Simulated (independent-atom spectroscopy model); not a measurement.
**X-ray reflectivity of MoSe₂ / Si**

Model calculation of the specular X-ray reflectivity by Parratt recursion with Névot-Croce roughness and Henke factors; no beam divergence or background; θ is the grazing angle of incidence, not 2θ. Photon energy 6930.3 eV; layers from the top.

```tsv
layer	density (g/cm³)	thickness (nm)	roughness of its top (nm)
MoSe₂	6.89	5.13	0.68
Si	2.33	substrate	0.37
```

```csv
θ (°),log₁₀ R
0.1,-0.02
0.15,-0.02
0.2,-0.04
0.25,-0.07
0.3,-0.30
0.35,-0.47
0.4,-0.62
0.45,-0.78
0.5,-0.94
0.55,-1.10
0.6,-1.27
0.65,-1.46
0.7,-1.65
0.75,-1.86
0.8,-2.09
0.85,-2.35
0.9,-2.65
0.95,-3.01
1,-3.48
1.05,-4.11
1.1,-4.46
1.15,-4.01
1.2,-3.71
1.25,-3.54
1.3,-3.45
1.35,-3.41
1.4,-3.40
1.45,-3.43
1.5,-3.48
1.55,-3.56
1.6,-3.65
1.65,-3.77
1.7,-3.91
1.75,-4.08
1.8,-4.28
1.85,-4.51
1.9,-4.80
1.95,-5.14
2,-5.49
2.05,-5.61
2.1,-5.46
2.15,-5.27
2.2,-5.13
2.25,-5.04
2.3,-4.99
2.35,-4.97
2.4,-4.98
2.45,-5.01
2.5,-5.06
2.55,-5.13
2.6,-5.21
2.65,-5.31
2.7,-5.42
2.75,-5.54
2.8,-5.67
2.85,-5.79
2.9,-5.91
2.95,-6.00
3,-6.07
3.05,-6.12
```

The reflectivity stays below one half from 0.35° on. Away from its ends the grid shows 2 minima deeper than 0.02 in log₁₀ R, and log₁₀ R is -6.1 at 3.05°.
